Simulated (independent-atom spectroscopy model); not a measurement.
**CeGa₂: calculated X-ray and electron spectroscopy data**

Density 6.838 g/cm³ (from a DFT-relaxed cell); formula mass 280 g/mol; mass fractions Ce 50.1 %, Ga 49.9 %.

**X-ray optical constants.** Computed refractive index n = 1 − δ + iβ (Henke tables, independent atoms, no near-edge structure). The attenuation length counts photoabsorption alone, and no critical angle is given where β exceeds 0.3 δ.

| hν (eV) | δ | β | attenuation length (μm) | critical angle (°) |
| --- | --- | --- | --- | --- |
| 155 | 2.703e-02 | 1.774e-02 | 0.0359 | – |
| 392.4 | 4.264e-03 | 1.895e-03 | 0.133 | – |
| 1740 | 3.658e-04 | 1.424e-04 | 0.398 | – |
| 5420 | 3.786e-05 | 2.516e-06 | 7.23 | 0.499 |
| 8047.8 | 1.813e-05 | 1.832e-06 | 6.69 | 0.345 |
| 9251.7 | 1.371e-05 | 1.108e-06 | 9.63 | 0.300 |
| 10800 | 1.002e-05 | 1.178e-06 | 7.75 | 0.256 |
| 17479.3 | 4.002e-06 | 2.002e-07 | 28.2 | 0.162 |
| 22162.9 | 2.485e-06 | 8.166e-08 | 54.5 | 0.128 |

The total electron density is 1.77 per Å³.

**Photoelectron survey.** Simulated without chemical shifts from Dirac-Slater cross sections, dipole angular factors and TPP-2M paths; analyser transmission is flat. The TPP-2M gap parameter is set to 0, which shortens the paths if the solid is an insulator. Listed are full shells bound by more than 14 eV, with kinetic energy above 150 eV and area above 1 % of the strongest (a doublet is listed only if both partners pass the cuts on binding and kinetic energy, and then whole if its stronger partner passes 1 %); Auger lines and the 2s levels of N, O and F are left out, and shallow levels are bands in real solids.

Conditions: photon energy 1486.7 eV, 54.7° between source and analyser.

Peaks as binding energy (eV) (assignment, relative intensity): 17.0 (Ce 5p3/2, 3.0), 18.7 (Ga 3d, 13.7), 19.8 (Ce 5p1/2, 1.5), 37.8 (Ce 5s, 1.5), 100.0 (Ga 3p3/2, 25.8), 103.5 (Ga 3p1/2, 13.4), 109.0 (Ce 4d, 42.6), 159.5 (Ga 3s, 13.4), 206.5 (Ce 4p3/2, 17.4), 223.2 (Ce 4p1/2, 8.3), 291.0 (Ce 4s, 6.8), 883.8 (Ce 3d5/2, 97.6), 902.4 (Ce 3d3/2, 66.0), 1116.4 (Ga 2p3/2, 100.0), 1143.2 (Ga 2p1/2, 49.2), 1187.0 (Ce 3p3/2, 26.2), 1274.0 (Ce 3p1/2, 9.6), 1299.0 (Ga 2s, 19.3).

**Photon attenuation.** Mixture-rule values, computed from tabulated elemental coefficients (Elam et al. 2002): photoabsorption, coherent and incoherent scattering.

| hν (keV) | μ/ρ (cm²/g) | half-value layer (mm) | photo (%) | coherent (%) | incoherent (%) |
| --- | --- | --- | --- | --- | --- |
| 10 | 121.4 | 0.00835 | 98.0 | 1.9 | 0.1 |
| 15 | 78.38 | 0.0129 | 98.0 | 1.9 | 0.1 |
| 15.8 | 68.23 | 0.0149 | 97.8 | 2.0 | 0.1 |
| 17.48 | 52.04 | 0.0195 | 97.4 | 2.4 | 0.2 |
| 21.1 | 31.29 | 0.0324 | 96.6 | 3.1 | 0.3 |
| 59.54 | 5.783 | 0.175 | 94.4 | 3.6 | 2.0 |
| 122.1 | 0.9006 | 1.13 | 80.9 | 6.7 | 12.4 |
| 300 | 0.1582 | 6.41 | 36.4 | 7.2 | 56.4 |
| 412 | 0.1106 | 9.17 | 22.3 | 5.6 | 72.1 |
| 511 | 0.09165 | 11.1 | 15.6 | 4.5 | 80.0 |
